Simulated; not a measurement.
hypothetical Al (diamond)

```
Al
1.0
    0.00000     3.02380     3.02380
    3.02380     0.00000     3.02380
    3.02380     3.02380     0.00000
Al
2
Direct
  0.75000   0.75000   0.75000
  0.50000   0.50000   0.50000
```

This relaxed cell (volume V₀) is scaled evenly in all directions, its shape held. Symmetry pins the atoms to their sites.

Calculation: PBE (plane waves to 420 eV, PAW, scalar-relativistic). k mesh 13×13×13 (Γ-centred), Fermi-Dirac smearing 0.05 eV. Compression counts positive. Al was placed on the diamond prototype; in this space group it isn't among the measured cells at hand, so it is a hypothetical phase, unless it forms under other conditions; the measured ambient cells at hand have space group No. 225. Al was relaxed with its symmetry unable to fall.

At one point of the scan the stress tensor (GPa) is:

```
   -2.8      0.0      0.0
    0.0     -2.8      0.0
    0.0      0.0     -2.8
```

### Question
Which point is it?
A. V/V₀ = 1.160
B. V/V₀ = 1.064
C. V/V₀ = 1.032
D. V/V₀ = 1.096

### Answer
D, V/V₀ = 1.096

(Under strain, the slope of the energy per volume gives the stress and its curvature an elastic modulus.)
